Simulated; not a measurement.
CuCl (zinc blende, F-43m) under volume change, DFT-PBE with PAW potentials, scaled uniformly.

```tsv
V (Å³/atom)	E − E(relaxed) (meV/atom)	P (GPa)	gap on the k-mesh (eV)
18.143	(withheld)	(withheld)	(withheld)
18.742	12.4	3.55	0.64
19.340	(withheld)	(withheld)	(withheld)
19.938	0.0	0.00	0.52
20.536	2.6	-1.34	0.47
21.134	9.7	-2.45	0.43
21.732	20.7	-3.38	0.39
```

Task: Complete the blanks.

Result: 
- 19.340, E − E(relaxed) (meV/atom): 2.9
- 19.340, P (GPa): 1.61
- 19.340, gap on the k-mesh (eV): 0.58
- 18.143, E − E(relaxed) (meV/atom): 29.9
- 18.143, P (GPa): 5.88
- 18.143, gap on the k-mesh (eV): 0.71

Task: What does a third-order Birch–Murnaghan fit give for V₀, B₀ and B′?

Result: V₀ = 19.94 Å³/atom, B₀ = 48.9 GPa, B′ = 5.1.

Task: How does the gap respond to pressure near equilibrium?

Result: dE_g/d ln V ≈ -1.8 eV, so dE_g/dP = −(dE_g/d ln V)/B₀ ≈ 37 meV/GPa (for the gap sampled on this mesh).

The cell was relaxed with PBE under the symmetry of its start. No spin polarisation was allowed.

Potentials: the earlier of the program's two PAW sets.
